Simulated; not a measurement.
Phonons of a relaxed structure of Be by density-functional perturbation theory (low response-accuracy setting, no LO–TO term) at Γ and zone-boundary points with q components 0 or ½ of the primitive reciprocal vectors. The numbers are results of PBEsol (plane waves to 420 eV, PAW, scalar-relativistic), not measurements. Γ-centred k-mesh 24×24×14, Fermi–Dirac smearing 0.05 eV. The values are rounded to 5 cm⁻¹; in metals they can depend on the k-mesh and smearing.

```xyz
2
Lattice="2.2568 0.0000 0.0000 -1.1284 1.9544 0.0000 0.0000 0.0000 3.5529" Properties=species:S:1:pos:R:3 pbc="T T T"
Be     0.0000     1.3029     0.8882
Be     1.1284     0.6515     2.6647
```

Space group P6₃/mmc (No. 194), hcp (Mg type).

Question: Are there soft modes? Where, and how strong?

Answer: No instability shows at these points (nothing beyond 15i cm⁻¹, the threshold used here). Other wavevectors were not sampled, so this does not prove stability.

Question: Give the phonon wavenumbers.

Answer: 
```json
[
 {"q": "Γ", "wavenumbers (cm⁻¹; i marks imaginary)": "0 (×3), 465 (×2), 700"},
 {"q": "M (½, 0, 0)", "wavenumbers (cm⁻¹; i marks imaginary)": "405, 435, 585, 590, 605, 615"},
 {"q": "A (0, 0, ½)", "wavenumbers (cm⁻¹; i marks imaginary)": "360 (×4), 510 (×2)"},
 {"q": "L (½, 0, ½)", "wavenumbers (cm⁻¹; i marks imaginary)": "500 (×2), 520 (×2), 660 (×2)"}
]
```

No spin polarisation in the result.
